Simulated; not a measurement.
Input:

Input:
```yaml
crystal:
  lattice:
    - [0.0, 1.92, 1.92]
    - [1.92, 0.0, 1.92]
    - [1.92, 1.92, 0.0]
  atoms:
    - { symbol: Ir, position: [0.0, 0.0, 0.0] }
kpoints:
  mp_grid: { grid: [15, 15, 15] }
basis: { xc_grid: 2 }
hamiltonian:
  xc: pbe
  pseudopotentials: { kind: paw }
scf:
  occupations: { method: gaussian, width: 0.1 }
relax:
  f_tol: 0.02
  max_steps: 150
  cell: {}
output: { eigenvalues: true }
```

Output (shortened):

```
Pseudopotential: Ir, paw, valence charge 17
Functional definition: PBE
Crystal: 1 atoms, lattice volume = 14.156 Å³
Basis set: ecut = 420 eV, 283 PW (Γ), exchange–correlation on 40×40×40 points (8 copies of the dense FFT grid, shifted against one another)
Bands: 13, of which v1, the nominal top of the filled ones, is band 9 counted from 1 (8 counted from 0)
Symmetry: 48 space group operations
Space group: Fm-3m (ITA 225), of the structure as read, at distance tolerance 2.4e-5 Å
k-points: 120 of 3375
SCF iter   1: F=—  HF=-11935.307596 eV  |F-HF|=—  |Δ(HF+E_count)|=         —  Δρ=3.97e-3  dr2=2.96e-4  ethr=1.77e-3  ⟨swp⟩=5.0  Hψ=7885  notcnv=0
preconditioner: auto → none
SCF iter   2: F=—  HF=-11935.308196 eV  |F-HF|=—  |Δ(HF+E_count)|=   6.00e-4  Δρ=2.05e-3  dr2=8.26e-5  ethr=1.74e-6  ⟨swp⟩=2.4  Hψ=3253  notcnv=0
SCF iter   3: F=—  HF=-11935.308490 eV  |F-HF|=—  |Δ(HF+E_count)|=   2.94e-4  Δρ=4.71e-4  dr2=2.81e-5  ethr=4.86e-7  ⟨swp⟩=2.0  Hψ=2073  notcnv=0
SCF iter   4: F=—  HF=-11935.308482 eV  |F-HF|=—  |Δ(HF+E_count)|=   7.74e-6  Δρ=1.03e-4  dr2=1.24e-6  ethr=1.65e-7  ⟨swp⟩=2.3  Hψ=2127  notcnv=0
iter 5 did not close the SCF: its close was put off for the readings that it lacked (scf_convergence_deferred on its scf_iter line)
SCF iter   5: F=-11935.308482 eV  HF=-11935.308482 eV  |F-HF|=3.94e-8  |Δ(HF+E_count)|=   3.61e-7  Δρ=3.10e-5  dr2=8.32e-8  ethr=7.31e-9  ⟨swp⟩=2.3  Hψ=1973  notcnv=0
SCF iter   6: F=-11935.308482 eV  HF=-11935.308482 eV  |F-HF|=6.37e-11  |Δ(HF+E_count)|=   1.89e-8  Δρ=1.03e-6  dr2=8.67e-11  ethr=4.90e-10  ⟨swp⟩=3.6  Hψ=5650  notcnv=0
SCF 1 converged in 6 iterations: F = -11935.308482 eV  dr2 = 8.67e-11
relax step   1: F+E_penalty+E_count = -11935.30848183 eV  Δ(F+E_penalty+E_count) = +0.000e0 eV  max|allowed force component| = 0.000e0 eV/Å  Δτ_max = 0.0000 Å  P = +8.706 GPa  Ω = 14.156 Å³  (6 SCF iters, dr2 threshold 1.00e-7 eV, accepted)
Crystal: 1 atoms, lattice volume = 15.093 Å³
iter 1 solved again at ethr=5.04e-6 eV; its pass at ethr=3.10e-3 eV (dr2=8.56e-4 eV) is discarded
SCF iter   1: F=—  HF=-11935.292277 eV  |F-HF|=—  |Δ(HF+E_count)|=         —  Δρ=2.97e-3  dr2=8.85e-4  ethr=5.04e-6  ⟨swp⟩=1.1  Hψ=11230  notcnv=0
preconditioner: auto → none
SCF iter   2: F=—  HF=-11935.292149 eV  |F-HF|=—  |Δ(HF+E_count)|=   1.28e-4  Δρ=1.23e-3  dr2=6.30e-5  ethr=5.04e-6  ⟨swp⟩=2.1  Hψ=2100  notcnv=0
SCF iter   3: F=—  HF=-11935.292175 eV  |F-HF|=—  |Δ(HF+E_count)|=   2.63e-5  Δρ=5.60e-4  dr2=1.28e-5  ethr=3.70e-7  ⟨swp⟩=1.5  Hψ=1982  notcnv=0
SCF iter   4: F=-11935.292185 eV  HF=-11935.292185 eV  |F-HF|=7.69e-9  |Δ(HF+E_count)|=   9.94e-6  Δρ=2.58e-5  dr2=3.00e-8  ethr=5.88e-10  ⟨swp⟩=4.3  Hψ=7603  notcnv=0
SCF 2 converged in 4 iterations: F = -11935.292185 eV  dr2 = 3.00e-8
relax step   2: F+E_penalty+E_count = -11935.29218517 eV  Δ(F+E_penalty+E_count) = +1.630e-2 eV  max|allowed force component| = 0.000e0 eV/Å  Δτ_max = 0.0000 Å  P = -12.706 GPa  Ω = 15.093 Å³  energy of the carried Pulay correction = -4.966e-4 eV  (4 SCF …
Crystal: 1 atoms, lattice volume = 14.522 Å³
iter 1 solved again at ethr=2.66e-6 eV; its pass at ethr=3.10e-3 eV (dr2=4.52e-4 eV) is discarded
SCF iter   1: F=—  HF=-11935.317236 eV  |F-HF|=—  |Δ(HF+E_count)|=         —  Δρ=1.83e-3  dr2=3.25e-4  ethr=2.66e-6  ⟨swp⟩=1.2  Hψ=10320  notcnv=0
preconditioner: auto → none
SCF iter   2: F=—  HF=-11935.317174 eV  |F-HF|=—  |Δ(HF+E_count)|=   6.22e-5  Δρ=7.25e-4  dr2=2.02e-5  ethr=1.91e-6  ⟨swp⟩=2.1  Hψ=2096  notcnv=0
SCF iter   3: F=—  HF=-11935.317179 eV  |F-HF|=—  |Δ(HF+E_count)|=   5.15e-6  Δρ=3.30e-4  dr2=4.13e-6  ethr=1.19e-7  ⟨swp⟩=1.2  Hψ=1732  notcnv=0
SCF iter   4: F=—  HF=-11935.317186 eV  |F-HF|=—  |Δ(HF+E_count)|=   6.77e-6  Δρ=1.42e-5  dr2=1.04e-8  ethr=2.43e-8  ⟨swp⟩=1.9  Hψ=1983  notcnv=0
SCF iter   5: F=—  HF=-11935.317187 eV  |F-HF|=—  |Δ(HF+E_count)|=   1.07e-6  Δρ=1.28e-6  dr2=1.49e-10  ethr=6.10e-11  ⟨swp⟩=2.3  Hψ=2481  notcnv=0
SCF iter   6: F=-11935.317187 eV  HF=-11935.317187 eV  |F-HF|=7.28e-12  |Δ(HF+E_count)|=  4.18e-11  Δρ=7.41e-8  dr2=4.15e-13  ethr=1.00e-12  ⟨swp⟩=5.1  Hψ=5752  notcnv=0
SCF 3 converged in 6 iterations: F = -11935.317187 eV  dr2 = 4.15e-13
relax step   3: F+E_penalty+E_count = -11935.31718698 eV  Δ(F+E_penalty+E_count) = -8.705e-3 eV  max|allowed force component| = 0.000e0 eV/Å  Δτ_max = 0.0000 Å  P = -0.686 GPa  Ω = 14.522 Å³  energy of the carried Pulay correction = -1.981e-4 eV  (6 SCF iters, accepted)
Crystal: 1 atoms, lattice volume = 14.495 Å³
iter 1 solved again at ethr=3.32e-9 eV; its pass at ethr=3.10e-3 eV (dr2=5.65e-7 eV) is discarded
SCF iter   1: F=—  HF=-11935.317264 eV  |F-HF|=—  |Δ(HF+E_count)|=         —  Δρ=8.61e-5  dr2=6.74e-7  ethr=3.32e-9  ⟨swp⟩=2.1  Hψ=9956  notcnv=0
preconditioner: auto → none
SCF iter   2: F=-11935.317263 eV  HF=-11935.317263 eV  |F-HF|=2.89e-8  |Δ(HF+E_count)|=   4.32e-7  Δρ=3.61e-5  dr2=4.97e-8  ethr=5.88e-10  ⟨swp⟩=2.7  Hψ=5427  notcnv=0
SCF 4 converged in 2 iterations: F = -11935.317263 eV  dr2 = 4.97e-8
relax step   4: F+E_penalty+E_count = -11935.31726319 eV  Δ(F+E_penalty+E_count) = -7.621e-5 eV  max|allowed force component| = 0.000e0 eV/Å  Δτ_max = 0.0000 Å  P = -0.032 GPa  Ω = 14.495 Å³  energy of the carried Pulay correction = -1.835e-4 eV  (2 SCF …
Crystal: 1 atoms, lattice volume = 14.495 Å³
iter 1 solved again at ethr=3.46e-8 eV; its pass at ethr=3.10e-3 eV (dr2=5.88e-6 eV) is discarded
SCF iter   1: F=—  HF=-11935.317421 eV  |F-HF|=—  |Δ(HF+E_count)|=         —  Δρ=8.00e-5  dr2=1.29e-7  ethr=3.46e-8  ⟨swp⟩=3.0  Hψ=11949  notcnv=0
preconditioner: auto → none
SCF iter   2: F=—  HF=-11935.317424 eV  |F-HF|=—  |Δ(HF+E_count)|=   2.62e-6  Δρ=3.95e-5  dr2=3.07e-8  ethr=7.57e-10  ⟨swp⟩=1.9  Hψ=2130  notcnv=0
SCF iter   3: F=—  HF=-11935.317424 eV  |F-HF|=—  |Δ(HF+E_count)|=   3.01e-8  Δρ=3.78e-6  dr2=1.96e-9  ethr=1.81e-10  ⟨swp⟩=2.8  Hψ=2266  notcnv=0
SCF iter   4: F=—  HF=-11935.317424 eV  |F-HF|=—  |Δ(HF+E_count)|=  6.51e-10  Δρ=9.55e-7  dr2=4.15e-11  ethr=1.15e-11  ⟨swp⟩=2.3  Hψ=2298  notcnv=0
SCF iter   5: F=-11935.317424 eV  HF=-11935.317424 eV  |F-HF|=1.82e-12  |Δ(HF+E_count)|=  3.64e-12  Δρ=1.22e-7  dr2=7.09e-13  ethr=1.00e-12  ⟨swp⟩=4.8  Hψ=5424  notcnv=0
SCF 5 converged in 5 iterations: F = -11935.317424 eV  dr2 = 7.09e-13
relax step   5: F+E_penalty+E_count = -11935.31742374 eV  Δ(F+E_penalty+E_count) = -1.606e-4 eV  max|allowed force component| = 0.000e0 eV/Å  Δτ_max = 0.0000 Å  P = -0.055 GPa  Ω = 14.495 Å³  stress off target by 5.47e-2 GPa  SCF on the basis re-selected at …
basis re-selected at this cell: Δ(F+E_penalty+E_count) = -1.606e-4 eV, ΔP = -0.023 GPa vs the last step
Crystal: 1 atoms, lattice volume = 14.493 Å³
iter 1 solved again at ethr=2.24e-11 eV; its pass at ethr=3.10e-3 eV (dr2=3.81e-9 eV) is discarded
SCF iter   1: F=—  HF=-11935.317426 eV  |F-HF|=—  |Δ(HF+E_count)|=         —  Δρ=7.21e-6  dr2=4.67e-9  ethr=2.24e-11  ⟨swp⟩=2.3  Hψ=10119  notcnv=0
preconditioner: auto → none
SCF iter   2: F=-11935.317425 eV  HF=-11935.317425 eV  |F-HF|=2.13e-10  |Δ(HF+E_count)|=   3.41e-7  Δρ=3.04e-6  dr2=3.54e-10  ethr=2.24e-11  ⟨swp⟩=3.8  Hψ=4399  notcnv=0
SCF 6 converged in 2 iterations: F = -11935.317425 eV  dr2 = 3.54e-10
relax step   6: F+E_penalty+E_count = -11935.31742529 eV  Δ(F+E_penalty+E_count) = -1.550e-6 eV  max|allowed force component| = 0.000e0 eV/Å  Δτ_max = 0.0000 Å  P = +0.000 GPa  Ω = 14.493 Å³  energy of the carried Pulay correction = +1.161e-6 eV  (2 SCF …
Crystal: 1 atoms, lattice volume = 14.493 Å³
iter 1 solved again at ethr=3.60e-8 eV; its pass at ethr=3.10e-3 eV (dr2=6.11e-6 eV) is discarded
SCF iter   1: F=—  HF=-11935.317419 eV  |F-HF|=—  |Δ(HF+E_count)|=         —  Δρ=3.92e-6  dr2=5.96e-10  ethr=3.60e-8  ⟨swp⟩=3.0  Hψ=11930  notcnv=0
preconditioner: auto → none
SCF iter   2: F=—  HF=-11935.317420 eV  |F-HF|=—  |Δ(HF+E_count)|=   1.36e-6  Δρ=1.88e-6  dr2=1.33e-10  ethr=3.50e-12  ⟨swp⟩=2.3  Hψ=2656  notcnv=0
SCF iter   3: F=-11935.317420 eV  HF=-11935.317420 eV  |F-HF|=1.82e-12  |Δ(HF+E_count)|=  2.36e-11  Δρ=1.47e-7  dr2=1.60e-12  ethr=1.00e-12  ⟨swp⟩=3.9  Hψ=6436  notcnv=0
SCF 7 converged in 3 iterations: F = -11935.317420 eV  dr2 = 1.60e-12
relax step   7: F+E_penalty+E_count = -11935.31742001 eV  Δ(F+E_penalty+E_count) = +5.285e-6 eV  max|allowed force component| = 0.000e0 eV/Å  Δτ_max = 0.0000 Å  P = +0.001 GPa  Ω = 14.493 Å³  stress off target by 1.23e-3 GPa  SCF on the basis re-selected at …
basis re-selected at this cell: Δ(F+E_penalty+E_count) = +5.285e-6 eV, ΔP = +0.001 GPa vs the last step
SCF converged after 3 iterations
Stability not checked: this state was not tested for a lower state beside it, because too few of the mixer's solves of this state at the end of the SCF gave a …
Free energy (F): -11935.317420 eV
Harris-Foulkes:  -11935.317420 eV  (|F-HF|=1.82e-12)
Internal energy: -11935.312102 eV  (E = F + TS)
E sigma→0 (E₀):  -11935.314761 eV
Entropy (-TS):   -0.005318 eV (-5.318 meV/atom)
Fermi energy:    25.106602 eV
--- Per-component energies (eV) ---
  E_band       = -93.747542
  E_kinetic    = 622.411487
  E_local      = -1091.253829  (includes V_loc(G=0)·N_el)
  E_nonlocal   = 72.510660
  E_hartree    = 417.132322
  E_xc         = -267.841558
  E_vxc        = -299.929140  (∫ρ·V_xc dr)
  E_paw        = -9223.317934  (= ΣΔE_a)
  E_vpaw       = -231.751395  (= ΣTr[D̂ρ^β])
  E_aug_tail   = 0.000054  (compensation charges beyond the density's cutoff)
  E_ewald      = -2464.953303
  E_smearing   = -0.005318  (= −TS)
  E_closure    = 0.000000  (closes the sum)
  Σ components = -11935.317420   (vs F -11935.317420, Δ=0.00e0)
  [band-id]    e_kinetic+e_local+e_nonlocal+2·e_hartree+e_vxc+e_vpaw+e_augmentation_tail = -93.747520   (vs E_band -93.747542, Δ=2.18e-5)
--- Forces (eV/Å), atoms counted from 1 ---
  atom   1  Ir     0.00000000     0.00000000     0.00000000
  max |Σ_I F_I| component: 0.0 eV/Å
--- Stress (GPa, compression-positive) ---
        0.001233       0.000000       0.000000
        0.000000       0.001233       0.000000
        0.000000       0.000000       0.001233
  P = ⅓ Tr σ = 0.0012 GPa (0.012 kbar)
--- Band table (eV; the first three rows and the last of 120) ---
  k-point 0: bands = ["-67.7540", "-24.2599", "-24.2599", "-24.2599", "14.1830", "21.3031", "21.3031", "21.3031", "23.8961", "23.8961", "38.7242", "44.1029", "44.1029"]
  k-point 1: bands = ["-67.7514", "-24.2924", "-24.2644", "-24.2644", "14.3765", "21.2014", "21.3853", "21.3853", "23.8435", "23.8435", "39.0548", "43.2185", "44.4220"]
  k-point 2: bands = ["-67.7443", "-24.3837", "-24.2771", "-24.2771", "14.9278", "20.9595", "21.5846", "21.5846", "23.7502", "23.7502", "39.9185", "41.5632", "45.3416"]
  k-point 119: bands = ["-67.6760", "-24.7570", "-24.7242", "-24.5272", "19.0133", "20.0122", "20.6533", "23.3715", "26.3685", "32.4319", "33.6777", "34.6785", "38.3139"]
--- Relaxed structure (5 steps of the walk, 4 accepted, 2 SCFs on fresh bases) ---
  F+E_penalty+E_count = -11935.31742001 eV   max|allowed force component| = 0.000e0 eV/Å   (the final SCF, on the basis selected at the relaxed cell)
  cell:  # Å, volume = 14.4928 Å³
    - [0.0, 1.935117009727518, 1.935117009727518]
    - [1.935117009727518, 0.0, 1.935117009727518]
    - [1.935117009727518, 1.935117009727518, 0.0]
  atoms:
    - { symbol: Ir, position: [0.0, 0.0, 0.0] }
```

Cost: roughly 12 core-seconds on shared cores.

The PBE relaxation kept the symmetry of its start. No spin polarisation was allowed. Scalar-relativistic: spin–orbit coupling is off unless named, which matters more the heavier the elements.

Potentials: the later of the program's two PAW sets.

The program is a plane-wave DFT code.
